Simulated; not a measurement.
A starting guess for TiHS2:

```
CELL_PARAMETERS angstrom
      3.42000     0.00000     0.00000
     -1.71000     2.96181     0.00000
      0.00000     0.00000     6.09828
ATOMIC_POSITIONS crystal
  S  0.66667 0.33333 0.00000
  Ti 0.00000 0.00000 0.22943
  S  0.33333 0.66667 0.45886
  H  0.33333 0.66667 0.69172
```

What pressure and largest force component does plane-wave PAW r²SCAN+D4 find here?

0.7 GPa and 1.45 eV/Å.

Cell and atoms are relaxed under the start's symmetry. What changes?

The volume grows by 1.0 % and the energy changes by -14 meV/atom; space group P3m1. Structure at the end of this first relaxation, on an 11×11×6 k-mesh:
```
CELL_PARAMETERS angstrom
      3.47429     0.00000     0.00000
     -1.73714     3.00882     0.00000
      0.00000     0.00000     5.96966
ATOMIC_POSITIONS crystal
  S  0.66667 0.33333 0.99727
  Ti 0.00000 0.00000 0.22617
  S  0.33333 0.66667 0.46438
  H  0.33333 0.66667 0.69219
```

A made-up cell: one H per cell was put between the layers of 1T-TiS2; neither database checked (COD, Materials Project) lists it. Its standing as an ambient phase is unchecked. Symmetry was held in the r²SCAN+D4 relaxation; whether a distortion lowers the energy is not shown. The run is not spin-polarised.

Potentials: the later of the program's two PAW sets.
